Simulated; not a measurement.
**RaGe (CsCl-type structure)**

Method: r²SCAN, scalar-relativistic; no spin polarisation; PAW, 600 eV, 8×8×8 k-mesh, Gaussian smearing of 0.05 eV. The datasets are the program's generated set soft_2.

```cif
data_structure
_symmetry_space_group_name_H-M 'Pm-3m'
_symmetry_Int_Tables_number 221
_cell_length_a 4.1657
_cell_length_b 4.1657
_cell_length_c 4.1657
_cell_angle_alpha 90.000
_cell_angle_beta 90.000
_cell_angle_gamma 90.000
_cell_volume 72.29
loop_
_atom_site_label
_atom_site_type_symbol
_atom_site_symmetry_multiplicity
_atom_site_Wyckoff_symbol
_atom_site_fract_x
_atom_site_fract_y
_atom_site_fract_z
_atom_site_occupancy
Ra1 Ra 1 a 0.00000 0.00000 0.00000 1
Ge1 Ge 1 b 0.50000 0.50000 0.50000 1
```

The cell came from substitution into a structure type; whether the compound takes it is for experiment to say.

Q: Which orbitals carry the states at the Fermi level, and how many states are there?

A: Within 0.1 eV of it: Ge 4p 94 % (shares among the projected shells). The density of states at the Fermi level is about 1.5 states/eV per cell, averaged over 0.3 eV.

Density of states (tetrahedra, averaged over 0.3 eV; states/eV per cell of 2 atoms; energy in eV from the Fermi level):

```csv
E (eV),DOS
-3.10,0.00
-2.80,0.07
-2.50,0.29
-2.20,0.68
-1.90,1.46
-1.60,2.86
-1.30,2.00
-1.00,1.45
-0.70,1.68
-0.40,1.59
-0.10,1.53
0.20,1.47
0.50,2.49
0.80,2.02
1.10,0.39
1.40,0.13
1.70,0.42
2.00,0.83
2.30,1.51
2.60,1.81
2.90,1.08
3.20,0.78
3.50,0.61
3.80,1.22
4.10,2.77
```

These numbers lack spin–orbit coupling.

Cost: the r2SCAN single point behind this (2 atoms in its input) took 33 s on 2 threads (processor not recorded). The program was a development build.
